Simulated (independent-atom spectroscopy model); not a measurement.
Calculated for a thin film: kinematic factor at the mean atomic weight, Rutherford cross section in the laboratory frame with L'Ecuyer screening, area = atoms × cross section. Energy loss, isotope splitting and nuclear resonances are left out, resolution is ideal, and atoms about as light as the ion give no peak. Conditions: 2 MeV ⁴He ions, scattering angle 160°.

**Question.** Which composition gives this spectrum?

```
energy (keV)  relative intensity
        1049                 3.8
        1720                56.4
        1796               100.0
```

In this model the signal per atom, relative to the largest, is 0.0384 for the peak at 1049, 0.564 for the peak at 1720, 1.00 for the peak at 1796.

A. Nd₂Mg₂Rh₃
B. NdMgRh
C. Nd₄MgRh
D. Nd₂Mg₂Rh

**Answer.** B. Assignments: 1049 Mg, 1720 Rh, 1796 Nd. Intensity over signal per atom gives Mg 3.8/0.0384 ≈ 100, Rh 56.4/0.564 ≈ 100, Nd 100.0/1.00 ≈ 100, in the ratio 1 : 1 : 1.
